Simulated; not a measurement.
ZnO:
```
ZnO
1.0
    3.23124     0.00000     0.00000
   -1.61562     2.79833     0.00000
    0.00000     0.00000     5.21507
Zn O
2 2
Direct
  0.66667   0.33333   0.50064
  0.33333   0.66667   0.00064
  0.66667   0.33333   0.87967
  0.33333   0.66667   0.37967
```

Relaxed with PBEsol. Special points in fractions of this cell's reciprocal vectors: Γ (0.000, 0.000, 0.000); M (0.500, 0.000, 0.000); K (0.333, 0.333, 0.000); A (0.000, 0.000, 0.500); L (0.500, 0.000, 0.500); H (0.333, 0.333, 0.500).

Problem. List the band energies nearest the valence-band maximum at these points for the unnamed program at the PBEsol level (PAW).

Solution. In eV from the valence-band maximum; about four levels below and three above (degenerate sets whole), none deeper than 8.9 eV; points with the same levels are listed once.

| k | below | above |
|---|---|---|
| Γ | -0.81 -0.81 -0.10 0.00 0.00 | 0.70 5.17 8.10 |
| M | -2.88 -2.31 -1.33 -0.86 | 5.73 6.74 7.45 |
| K | -3.56 -3.56 -1.96 -1.96 -1.77 | 7.50 7.68 7.68 |
| A | -0.40 -0.40 -0.40 -0.40 | 3.39 3.39 9.96 9.96 |
| L | -1.54 -1.54 -1.41 -1.41 | 5.60 5.60 8.40 8.40 |
| H | -2.75 -2.75 -1.28 -1.28 | 7.88 7.88 7.93 7.93 |

Space group P6_3mc (wurtzite). The PBEsol relaxation kept the symmetry of its start.

Potentials: the earlier of the program's two PAW sets. The files were generated under PBE; for other functionals the program regenerates the frozen cores, and for LDA and PBEsol the local potential too.
